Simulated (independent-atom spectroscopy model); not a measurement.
**X-ray reflectivity of TiSi₂ / Zr / SiO₂**

Model calculation of the specular X-ray reflectivity by Parratt recursion with Névot-Croce roughness and Henke factors; no beam divergence or background; θ is the grazing angle of incidence, not 2θ. Photon energy 8047.8 eV; layers from the top.

| layer | density (g/cm³) | thickness (nm) | roughness of its top (nm) |
| --- | --- | --- | --- |
| TiSi₂ | 3.6 | 2.87 | 0.85 |
| Zr | 5.82 | 40.3 | 0.12 |
| SiO₂ | 2.2 | substrate | 0.26 |

| θ (°) | log₁₀ R |
| --- | --- |
| 0.07 | -0.01 |
| 0.09 | -0.01 |
| 0.11 | -0.02 |
| 0.13 | -0.02 |
| 0.15 | -0.03 |
| 0.17 | -0.03 |
| 0.19 | -0.04 |
| 0.21 | -0.04 |
| 0.23 | -0.05 |
| 0.25 | -0.06 |
| 0.27 | -0.08 |
| 0.29 | -0.10 |
| 0.31 | -0.15 |
| 0.33 | -0.36 |
| 0.35 | -0.75 |
| 0.37 | -0.88 |
| 0.39 | -1.58 |
| 0.41 | -1.19 |
| 0.43 | -1.38 |
| 0.45 | -2.29 |
| 0.47 | -1.84 |
| 0.49 | -1.65 |
| 0.51 | -2.03 |
| 0.53 | -3.37 |
| 0.55 | -2.33 |
| 0.57 | -2.10 |
| 0.59 | -2.39 |
| 0.61 | -3.68 |
| 0.63 | -3.02 |
| 0.65 | -2.56 |
| 0.67 | -2.66 |
| 0.69 | -3.26 |
| 0.71 | -3.74 |
| 0.73 | -3.07 |
| 0.75 | -2.98 |
| 0.77 | -3.27 |
| 0.79 | -3.66 |
| 0.81 | -3.42 |
| 0.83 | -3.29 |
| 0.85 | -3.48 |

The reflectivity stays below one half from 0.33° on. Away from its ends the grid shows 6 minima deeper than 0.02 in log₁₀ R, and log₁₀ R is -3.5 at 0.85°.
